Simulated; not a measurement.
A N vacancy in zincblende BN, 63 atoms, charge +3

Level of theory: DFT, PBEsol, PAW, plane waves.

Input:

```yaml
crystal:
  lattice:
    - [7.211591, 0.000000, 0.000000]
    - [0.000000, 7.211591, 0.000000]
    - [0.000000, 0.000000, 7.211591]
  atoms:
    - { symbol: B, position: [0.998050, 0.999771, 0.998256] }
    - { symbol: B, position: [0.004111, 0.999639, 0.499241] }
    - { symbol: B, position: [0.999971, 0.501661, 0.002912] }
    - { symbol: B, position: [0.995348, 0.501061, 0.500432] }
    - { symbol: B, position: [0.500063, 0.997775, 0.994663] }
    - { symbol: B, position: [0.503910, 0.999068, 0.501268] }
    - { symbol: B, position: [0.499745, 0.499237, 0.999178] }
    - { symbol: B, position: [0.503387, 0.502729, 0.497441] }
    - { symbol: B, position: [0.248179, 0.247176, 0.994582] }
    - { symbol: B, position: [0.249067, 0.250275, 0.501506] }
    - { symbol: B, position: [0.251612, 0.747826, 0.002276] }
    - { symbol: B, position: [0.249360, 0.751776, 0.500468] }
    - { symbol: B, position: [0.750128, 0.252824, 0.999385] }
    - { symbol: B, position: [0.749311, 0.245416, 0.495825] }
    - { symbol: B, position: [0.749896, 0.750802, 0.998346] }
    - { symbol: B, position: [0.748728, 0.751233, 0.503414] }
    - { symbol: B, position: [0.250793, 0.003883, 0.251288] }
    - { symbol: B, position: [0.253491, 0.002749, 0.749076] }
    - { symbol: B, position: [0.245985, 0.502804, 0.246608] }
    - { symbol: B, position: [0.251418, 0.499139, 0.751361] }
    - { symbol: B, position: [0.749090, 0.006116, 0.247932] }
    - { symbol: B, position: [0.748698, 0.004098, 0.749923] }
    - { symbol: B, position: [0.752963, 0.500270, 0.248986] }
    - { symbol: B, position: [0.746159, 0.497584, 0.751353] }
    - { symbol: B, position: [0.003713, 0.250426, 0.248244] }
    - { symbol: B, position: [0.002928, 0.245862, 0.747302] }
    - { symbol: B, position: [0.998626, 0.753017, 0.247421] }
    - { symbol: B, position: [0.997847, 0.752655, 0.754961] }
    - { symbol: B, position: [0.498197, 0.249783, 0.250972] }
    - { symbol: B, position: [0.502139, 0.246310, 0.749087] }
    - { symbol: B, position: [0.502068, 0.753476, 0.253772] }
    - { symbol: B, position: [0.496457, 0.749839, 0.745885] }
    - { symbol: N, position: [0.127388, 0.123712, 0.122286] }
    - { symbol: N, position: [0.119976, 0.125201, 0.625619] }
    - { symbol: N, position: [0.118692, 0.622551, 0.128706] }
    - { symbol: N, position: [0.123711, 0.622059, 0.624605] }
    - { symbol: N, position: [0.627034, 0.128280, 0.120564] }
    - { symbol: N, position: [0.627785, 0.122553, 0.625132] }
    - { symbol: N, position: [0.629802, 0.623206, 0.127599] }
    - { symbol: N, position: [0.370377, 0.376238, 0.123078] }
    - { symbol: N, position: [0.374891, 0.376162, 0.627238] }
    - { symbol: N, position: [0.375325, 0.876174, 0.127603] }
    - { symbol: N, position: [0.377204, 0.871423, 0.624872] }
    - { symbol: N, position: [0.869441, 0.372756, 0.122344] }
    - { symbol: N, position: [0.871872, 0.375782, 0.623076] }
    - { symbol: N, position: [0.875045, 0.878509, 0.127537] }
    - { symbol: N, position: [0.878111, 0.872421, 0.623071] }
    - { symbol: N, position: [0.373126, 0.127734, 0.375057] }
    - { symbol: N, position: [0.374962, 0.120916, 0.876237] }
    - { symbol: N, position: [0.378652, 0.626337, 0.378142] }
    - { symbol: N, position: [0.374225, 0.625516, 0.871068] }
    - { symbol: N, position: [0.869692, 0.128282, 0.373905] }
    - { symbol: N, position: [0.873727, 0.127615, 0.878507] }
    - { symbol: N, position: [0.875411, 0.625732, 0.378600] }
    - { symbol: N, position: [0.875336, 0.630710, 0.877212] }
    - { symbol: N, position: [0.121727, 0.374926, 0.371342] }
    - { symbol: N, position: [0.121282, 0.379781, 0.876274] }
    - { symbol: N, position: [0.124172, 0.878487, 0.371956] }
    - { symbol: N, position: [0.128024, 0.871945, 0.877001] }
    - { symbol: N, position: [0.628064, 0.373030, 0.375181] }
    - { symbol: N, position: [0.630599, 0.371976, 0.872774] }
    - { symbol: N, position: [0.624333, 0.871372, 0.377649] }
    - { symbol: N, position: [0.625101, 0.879118, 0.875069] }
  symmetry: { detect: false }
kpoints:
  mp_grid: { grid: [1, 1, 1], shift: [0.25, 0.25, 0.25] }
hamiltonian:
  xc: pbesol
total_charge: 3
scf:
  occupations: { method: fermi_dirac, width: 0.01 }
relax:
  f_tol: 0.03
  max_steps: 80
  escape_saddle: false
  adjacent_minimum: "off"
output:
  forces: true
  eigenvalues: true
  populations: true
  charged_corrections: { epsilon: 7.1 }
```

Command:

```sh
dft run in.yaml --threads 4 --pin off --max-ram 42750MiB --runs-dir r --events-out ev --progress --plain --backend cuda --devices 0, --max-vram 37GiB
```

The program printed, less machine lines and repeats, with […] for rows cut from tables:

```
Pseudopotentials: kind: paw
Functional definition: PBEsol
  exchange = pbesol_x
  correlation = pbesol_c
Crystal: 63 atoms, lattice volume = 375.054 Å³
Basis set: ecut = 420 eV, 7249 PW (Γ), exchange–correlation on 100×100×100 points (8 copies of the dense FFT grid, shifted against one another)
Bands: 187, of which v1, the nominal top of the filled ones, is band 124 counted from 1 (123 counted from 0)
Symmetry: 1 space group operations
k-points: 1
Non-local potential: B, projectors of the file, l = 0: 2, l = 1: 2, l = 2: 1
Non-local potential: N, projectors of the file, l = 0: 2, l = 1: 2, l = 2: 1
PAW form: soft (Blöchl's): semilocal exchange-correlation on the pseudo side does not see the compensation charge
PAW frozen core: B, regenerated for the run's functional, and the local potential with it (the file was generated under x = pbe(κ = 0.804, μ = 0.2195149727645171), c = pbe(β = 0.06672455060314922))
PAW frozen core: N, regenerated for the run's functional, and the local potential with it (the file was generated under x = pbe(κ = 0.804, μ = 0.2195149727645171), c = pbe(β = 0.06672455060314922))
PAW one-centre angular grid: B, 110 points (default); XC on 64 Gauss nodes
PAW one-centre angular grid: N, 110 points (default); XC on 64 Gauss nodes
Initial density: superposition of atomic densities (neutral atoms scaled as one to the charged cell's electrons: chi_scale 0, normalization atom), corrected by the library's trained network
Initial wavefunctions: pseudopotential atomic-orbital guess
Functional: x = pbesol(κ = 0.804, μ = 0.12345679012345678), c = pbesol(β = 0.046)
SCF iter   1: F=—  HF=-16731.072400 eV  |F-HF|=—  |Δ(HF+E_count)|=         —  Δρ=1.25e-2  dr2=1.60e0  ethr=1.77e-3  ⟨swp⟩=6.0  Hψ=758  notcnv=0  defer=53
[…]
SCF iter   2: F=—  HF=-16730.877656 eV  |F-HF|=—  |Δ(HF+E_count)|=   1.95e-1  Δρ=5.84e-3  dr2=2.56e-1  ethr=6.47e-4  ⟨swp⟩=2.0  Hψ=228  notcnv=0  defer=53
[…]
SCF 1 converged in 7 iterations: F = -16730.810574 eV  dr2 = 1.23e-5
[…]
relax step   1: F+E_penalty+E_count = -16730.81057411 eV  Δ(F+E_penalty+E_count) = +0.000e0 eV  max|allowed force component| = 2.142e0 eV/Å  Δτ_max = 0.0000 Å  (7 SCF iters, dr2 threshold 2.25e-5 eV, accepted)
Initial density: handed on by an earlier stage of this run
Initial wavefunctions: those handed on with the density
[…]
[…]
relax step   2: F+E_penalty+E_count = -16732.01485509 eV  Δ(F+E_penalty+E_count) = -1.204e0 eV  max|allowed force component| = 1.495e0 eV/Å  Δτ_max = 0.0786 Å  (10 SCF iters, dr2 threshold 1.00e-4 eV, accepted)
[…]
relax step   3: F+E_penalty+E_count = -16733.94848753 eV  Δ(F+E_penalty+E_count) = -1.934e0 eV  max|allowed force component| = 1.859e0 eV/Å  Δτ_max = 0.1641 Å  (6 SCF iters, dr2 threshold 1.00e-4 eV, accepted)
[…]
relax step   4: F+E_penalty+E_count = -16734.38263281 eV  Δ(F+E_penalty+E_count) = -4.341e-1 eV  max|allowed force component| = 1.894e0 eV/Å  Δτ_max = 0.1951 Å  (5 SCF iters, dr2 threshold 1.00e-4 eV, accepted)
[…]
relax step   5: F+E_penalty+E_count = -16735.04843726 eV  Δ(F+E_penalty+E_count) = -6.658e-1 eV  max|allowed force component| = 3.854e-1 eV/Å  Δτ_max = 0.0833 Å  (5 SCF iters, dr2 threshold 1.00e-4 eV, accepted)
[…]
relax step   6: F+E_penalty+E_count = -16735.07883798 eV  Δ(F+E_penalty+E_count) = -3.040e-2 eV  max|allowed force component| = 1.234e-1 eV/Å  Δτ_max = 0.0108 Å  (4 SCF iters, dr2 threshold 9.29e-6 eV, accepted)
preconditioner: auto → Resta (q_TF=auto, 2.547 Å⁻¹)  ε∞=4.0  [insulator: Δε(μ)=2.261 eV  Ē_g=17.395 eV  σ=0.010 eV  W_gap=1.00  n_scr=92 (ndim 8)  ℏωp=30.2 eV  f_vac=0.002  D(μ)=0.00/eV (n_scr^D=0)  ε∞_Penn≈4.0]
[…]
SCF 7 converged in 5 iterations: F = -16735.081284 eV  dr2 = 1.86e-7
  greatest PAW one-centre occupation: 0.788 electrons in one spin orbital (limit 2), on the N atom at site 60 (counted from 0), in its partial waves of l = 0
relax step   7: F+E_penalty+E_count = -16735.08128363 eV  Δ(F+E_penalty+E_count) = -2.446e-3 eV  max|allowed force component| = 7.304e-2 eV/Å  Δτ_max = 0.0079 Å  (5 SCF iters, dr2 threshold 9.52e-7 eV, accepted)
[…]
preconditioner: auto → Resta (q_TF=auto, 2.547 Å⁻¹)  ε∞=4.0  [insulator: Δε(μ)=2.258 eV  Ē_g=17.395 eV  σ=0.010 eV  W_gap=1.00  n_scr=92 (ndim 8)  ℏωp=30.2 eV  f_vac=0.002  D(μ)=0.00/eV (n_scr^D=0)  ε∞_Penn≈4.0]
[…]
SCF 8 converged in 5 iterations: F = -16735.081899 eV  dr2 = 4.21e-8
  greatest PAW one-centre occupation: 0.788 electrons in one spin orbital (limit 2), on the N atom at site 50 (counted from 0), in its partial waves of l = 0
relax step   8: F+E_penalty+E_count = -16735.08189898 eV  Δ(F+E_penalty+E_count) = -6.153e-4 eV  max|allowed force component| = 4.868e-2 eV/Å  Δτ_max = 0.0050 Å  (5 SCF iters, accepted)
[…]
preconditioner: auto → Resta (q_TF=auto, 2.547 Å⁻¹)  ε∞=4.0  [insulator: Δε(μ)=2.274 eV  Ē_g=17.395 eV  σ=0.010 eV  W_gap=1.00  n_scr=92 (ndim 8)  ℏωp=30.2 eV  f_vac=0.002  D(μ)=0.00/eV (n_scr^D=0)  ε∞_Penn≈4.0]
[…]
SCF iter   4: F=—  HF=-16735.083257 eV  |F-HF|=—  |Δ(HF+E_count)|=   2.09e-7  Δρ=6.68e-6  dr2=1.43e-7  ethr=4.03e-11  ⟨swp⟩=11.0  Hψ=960  notcnv=0
SCF iter   5: F=-16735.083257 eV  HF=-16735.083257 eV  |F-HF|=2.22e-9  |Δ(HF+E_count)|=   8.17e-9  Δρ=1.61e-6  dr2=1.04e-8  ethr=4.03e-11  ⟨swp⟩=4.0  Hψ=440  notcnv=0
SCF 9 converged in 5 iterations: F = -16735.083257 eV  dr2 = 1.04e-8
  greatest PAW one-centre occupation: 0.788 electrons in one spin orbital (limit 2), on the N atom at site 53 (counted from 0), in its partial waves of l = 0
relax step   9: F+E_penalty+E_count = -16735.08325696 eV  Δ(F+E_penalty+E_count) = -1.358e-3 eV  max|allowed force component| = 2.782e-3 eV/Å  Δτ_max = 0.0025 Å  (5 SCF iters, accepted)
SCF converged after 5 iterations
Free energy (F): -16735.083257 eV
Harris-Foulkes:  -16735.083257 eV  (|F-HF|=2.22e-9)
Internal energy: -16735.083257 eV  (E = F + TS)
E sigma→0 (E₀):  -16735.083257 eV
Fermi energy:    11.513480 eV
--- Per-component energies (eV) ---
  E_band       = 743.432220
  E_kinetic    = 5728.578817
  E_local      = -5888.688658  (includes V_loc(G=0)·N_el)
  E_nonlocal   = 1766.968162
  E_hartree    = 1709.474655
  E_xc         = -2872.512203
  E_vxc        = -3582.281110  (∫ρ·V_xc dr)
  E_paw        = -6228.634555  (= ΣΔE_a)
  E_vpaw       = -700.097885  (= ΣTr[D̂ρ^β])
  E_aug_tail   = 0.003105  (compensation charges beyond the density's cutoff)
  E_ewald      = -10951.614393
  E_core_change = 1.341813  (= ΣΔE_core)
  E_smearing   = -0.000000  (= −TS)
  E_closure    = 0.000000  (closes the sum)
  E_deformation_potential = 61.948401  (in the stress; not in F)
  Σ components = -16735.083257   (vs F -16735.083257, Δ=0.00e0)
--- Forces (eV/Å), atoms counted from 1 ---
  atom   1  B      0.00019862    -0.00043681    -0.00010882
  atom   2  B      0.00031927     0.00107836    -0.00054513
  atom   3  B     -0.00073625    -0.00019930     0.00046999
  atom   4  B      0.00140043    -0.00061553     0.00013147
  atom   5  B      0.00027313    -0.00082925     0.00021601
  atom   6  B     -0.00093779     0.00037011     0.00031544
  atom   7  B     -0.00034040    -0.00002576    -0.00085314
  atom   8  B      0.00113127     0.00070199    -0.00063091
  atom   9  B     -0.00007465     0.00021743     0.00028088
  atom  10  B      0.00079049     0.00182667     0.00105525
  atom  11  B      0.00017730    -0.00064712     0.00010131
  atom  12  B      0.00032126    -0.00107031     0.00071132
  atom  13  B     -0.00049758     0.00057792     0.00022887
  atom  14  B     -0.00064918     0.00059261    -0.00013732
  atom  15  B     -0.00027761    -0.00021753    -0.00028673
  atom  16  B     -0.00046378     0.00044681    -0.00028534
  atom  17  B      0.00035848    -0.00022599    -0.00005667
  atom  18  B      0.00057804    -0.00145612     0.00057647
  atom  19  B      0.00048913    -0.00062873     0.00101241
  atom  20  B      0.00106498     0.00005571     0.00067458
  atom  21  B     -0.00023522     0.00047793     0.00019338
  atom  22  B     -0.00034949     0.00050946     0.00073221
  atom  23  B      0.00000465    -0.00121617    -0.00089469
  atom  24  B     -0.00133077     0.00021822     0.00035458
  atom  25  B     -0.00029599     0.00062043    -0.00017563
  atom  26  B     -0.00095077     0.00076797     0.00007178
  atom  27  B      0.00107371     0.00028425    -0.00052963
  atom  28  B      0.00131545    -0.00055993     0.00065994
  atom  29  B     -0.00001420     0.00053806     0.00091858
  atom  30  B     -0.00046271     0.00125332     0.00085869
  atom  31  B     -0.00070603    -0.00077675    -0.00041218
  atom  32  B     -0.00046094    -0.00138171     0.00015381
  atom  33  N      0.00014660    -0.00039513    -0.00085218
  atom  34  N     -0.00146922    -0.00068851    -0.00204531
  atom  35  N     -0.00109077     0.00124072     0.00119899
  atom  36  N      0.00124460     0.00154965    -0.00129980
  atom  37  N     -0.00038456    -0.00105047     0.00130982
  atom  38  N      0.00023864     0.00049476    -0.00060434
  atom  39  N     -0.00005392     0.00114362    -0.00108244
  atom  40  N      0.00018426     0.00024813    -0.00002049
  atom  41  N     -0.00088186    -0.00069105     0.00041042
  atom  42  N     -0.00005163     0.00015307     0.00036657
  atom  43  N     -0.00153265    -0.00098106    -0.00110801
  atom  44  N      0.00028386     0.00005670    -0.00054708
  atom  45  N     -0.00122182    -0.00125392    -0.00011655
  atom  46  N     -0.00048676    -0.00119652     0.00011648
  atom  47  N      0.00138332     0.00180331    -0.00127375
  atom  48  N     -0.00129462    -0.00022062    -0.00129357
  atom  49  N     -0.00021430     0.00078371     0.00034562
  atom  50  N     -0.00016413     0.00001998     0.00184080
  atom  51  N      0.00097389    -0.00153459     0.00000133
  atom  52  N      0.00004281    -0.00150352     0.00027958
  atom  53  N      0.00106306    -0.00023698    -0.00005215
  atom  54  N      0.00092281     0.00119350    -0.00124846
  atom  55  N     -0.00169906     0.00144559     0.00108371
  atom  56  N      0.00033332    -0.00059234    -0.00052394
  atom  57  N      0.00038609    -0.00079104     0.00008400
  atom  58  N     -0.00050833     0.00035749    -0.00099832
  atom  59  N     -0.00049932     0.00023359     0.00007089
  atom  60  N     -0.00022642    -0.00073219     0.00181136
  atom  61  N     -0.00062459     0.00126425    -0.00108581
  atom  62  N      0.00278478     0.00053884    -0.00174821
  atom  63  N      0.00184744    -0.00075413     0.00203776
  max |Σ_I F_I| component: 1.55e-4 eV/Å
--- Charged-cell corrections in eV (Makov–Payne, q = +3.000 e, ε = 7.100) ---
  F (periodic)     = -16735.083257  (uncorrected; the corrections below are reported, never added to it)
  E_corr1          = +3.590705  (monopole, q²α_M/2εL)
  F Makov-Payne    = -16731.492552  (F + E_corr1; no measured alignment; for a localised charge, not one spread in a band: unchecked)
--- Band table (eV) ---
  k-point 0: bands = ["-8.8905", "-7.9889", "-7.9889", "-7.7872", "-7.0521", "-7.0520", "-6.8976", "-6.2234", "-6.1649", "-6.1648", "-5.9232", "-5.4493", "-5.4492", "-5.4227", "-5.3598", "-5.3597", "-5.0140", "-4.9704", "-4.9703", "-4.7225", "-4.3576", "-4.3575", "-4.2176", "-4.1507", "-4.1506", "-3.7869", "-3.7693", "-3.7691", "-3.7220", "-3.7220", "-3.6883", "0.4610", "0.9233", "0.9234", "1.6477 …
--- Relaxed structure (9 steps of the walk, 9 accepted, 0 SCFs on fresh bases) ---
  F+E_penalty+E_count = -16735.08325696 eV   max|allowed force component| = 2.782e-3 eV/Å
  atoms:
    - { symbol: B, position: [0.9997864840505432, 1.000270428442513, 0.9997266178606691] }
    - { symbol: B, position: [0.0027032646107513015, 1.003180108335398, 0.4966067442541924] }
    - { symbol: B, position: [1.0027131840445576, 0.4971391615066897, 0.002645130788155317] }
    - { symbol: B, position: [1.0009806747779706, 0.501445463988996, 0.5009038790332146] }
    - { symbol: B, position: [0.49665827299771065, 1.0031941837903406, 1.0026431483282803] }
    - { symbol: B, position: [0.5009681029735692, 1.0014668610643331, 0.5009041729363968] }
    - { symbol: B, position: [0.5009663365261992, 0.5014458070304695, 1.0009270506774215] }
    - { symbol: B, position: [0.4721050047238311, 0.4725897149072303, 0.4720445242232656] }
    - { symbol: B, position: [0.24949328913759652, 0.24997167440789325, 0.9996479941044516] }
    - { symbol: B, position: [0.24645382601410246, 0.24692914903384944, 0.49640665535345513] }
    - { symbol: B, position: [0.2466866958834943, 0.7530994652501605, 0.0027294798621073746] }
    - { symbol: B, position: [0.2485531032185265, 0.7489995903755652, 0.500908951291226] }
    - { symbol: B, position: [0.7526186006675315, 0.24716704623772623, 1.0027320385244889] }
    - { symbol: B, position: [0.7485199202436279, 0.2490351480992569, 0.5009093946509866] }
    - { symbol: B, position: [0.7486090175566098, 0.7490883534991514, 1.0010077726580635] }
    - { symbol: B, position: [0.7775714459515565, 0.7780530833699999, 0.47204038455945474] }
    - { symbol: B, position: [0.24949028340018622, 0.00019367998141508767, 0.24943281936449332] }
    - { symbol: B, position: [0.24668756959355317, 0.0032805939826170733, 0.7525500419712381] }
    - { symbol: B, position: [0.24645264169650566, 0.49695852029423526, 0.24638672368315692] }
    - { symbol: B, position: [0.24855186666008114, 0.5014538600054671, 0.7484508537051936] }
    - { symbol: B, position: [0.7526112840707536, 0.003271581917139636, 0.24662846882925143] }
    - { symbol: B, position: [0.7486076835474538, 0.00154675518713989, 0.7485447942542525] }
    - { symbol: B, position: [0.7485152092299029, 0.5014552511669887, 0.24849783703770245] }
    - { symbol: B, position: [0.7775915344587785, 0.472568055195301, 0.7775211886477499] }
    - { symbol: B, position: [-0.00028628667896243024, 0.24997094317531438, 0.24943312077177698] }
    - { symbol: B, position: [0.0028007368303504445, 0.24716512600743723, 0.7525525833685802] }
    - { symbol: B, position: [1.0027869486218097, 0.7530885227133213, 0.24663094474791486] }
    - { symbol: B, position: [1.0010637097583572, 0.7490871772166301, 0.7485469620597232] }
    - { symbol: B, position: [0.49647767372657853, 0.24693470324553585, 0.24638683948211307] }
    - { symbol: B, position: [0.5009779948323226, 0.24903160397774088, 0.7484500007121794] }
    - { symbol: B, position: [0.5009708744248869, 0.7490003547876144, 0.24849397876900006] }
    - { symbol: B, position: [0.4720932286715217, 0.7780701084654996, 0.7775176729773261] }
    - { symbol: N, position: [0.1249981426115422, 0.12548026695245898, 0.12494088115498313] }
    - { symbol: N, position: [0.12499202274044424, 0.12546787993173134, 0.6249415009294669] }
    - { symbol: N, position: [0.12498803346457027, 0.6254751526067971, 0.12491969623582395] }
    - { symbol: N, position: [0.12502974846794151, 0.6255372887006875, 0.6250014592661143] }
    - { symbol: N, position: [0.6249997622543932, 0.12546853370062644, 0.12491926122703503] }
    - { symbol: N, position: [0.6250644571000133, 0.12551465721035643, 0.6249984690776332] }
    - { symbol: N, position: [0.6250618470746309, 0.6255401526729588, 0.12497887964439727] }
    - { symbol: N, position: [0.37511489459641656, 0.3755946351184508, 0.12393955629660239] }
    - { symbol: N, position: [0.37707124306334117, 0.37754978837820286, 0.6248843758124324] }
    - { symbol: N, position: [0.3752283505196031, 0.8752714929231443, 0.12593339985273724] }
    - { symbol: N, position: [0.37682913778489635, 0.8737093113864958, 0.6249735946253155] }
    - { symbol: N, position: [0.874789267940301, 0.3757094735803216, 0.12593900864584043] }
    - { symbol: N, position: [0.8732287392355926, 0.3773072025550342, 0.6249715204031798] }
    - { symbol: N, position: [0.8748908981485768, 0.87537416348465, 0.12402897089963004] }
    - { symbol: N, position: [0.873026971473877, 0.8735059243603557, 0.6251208235238866] }
    - { symbol: N, position: [0.37512282162928356, 0.12448514233481013, 0.3750573918081697] }
    - { symbol: N, position: [0.3752304486482267, 0.1264766495228404, 0.8747218959375492] }
    - { symbol: N, position: [0.3770594149406849, 0.6254274195166438, 0.3769919225736118] }
    - { symbol: N, position: [0.3768224765475497, 0.6255229927938993, 0.8731593083316795] }
    - { symbol: N, position: [0.8747870874968617, 0.12647768292265285, 0.37517052831862713] }
    - { symbol: N, position: [0.8748899342083629, 0.12456772505731988, 0.8748283023207712] }
    - { symbol: N, position: [0.8732124151865334, 0.6255081204264193, 0.3767733321364478] }
    - { symbol: N, position: [0.8730470538595573, 0.6256475071537361, 0.8729769113704676] }
    - { symbol: N, position: [0.12400282339880947, 0.37559878845024114, 0.3750556031044869] }
    - { symbol: N, position: [0.1259981665782408, 0.37571017060302436, 0.8747246980759537] }
    - { symbol: N, position: [0.12599407377427319, 0.8752648804801932, 0.3751744314402388] }
    - { symbol: N, position: [0.12408711780561854, 0.8753742186585473, 0.8748277353596646] }
    - { symbol: N, position: [0.6249462454423967, 0.37754629573495346, 0.37699482282075397] }
    - { symbol: N, position: [0.6250409548511296, 0.3773000419747754, 0.8731648996791859] }
    - { symbol: N, position: [0.6250212155739856, 0.8736956314949884, 0.37677559295116486] }
    - { symbol: N, position: [0.6251690573600867, 0.8735227326537112, 0.8729704566886661] }
--- Löwdin populations: 63 sites ---
  site symbol       q [e]
     0      B      2.6677
     1      B      2.6548
[…]
    61      N      5.2365
    62      N      5.2359
  spilling = 0.003592 (of n_electrons = 248.000000)
```

Total energies depend on the potentials used, so only differences within one code and one set of settings carry meaning.

Time: 8.8 s of wall time on one NVIDIA H100 with 4 processor threads, on a host shared with other runs; peak host memory 1.3 GiB.
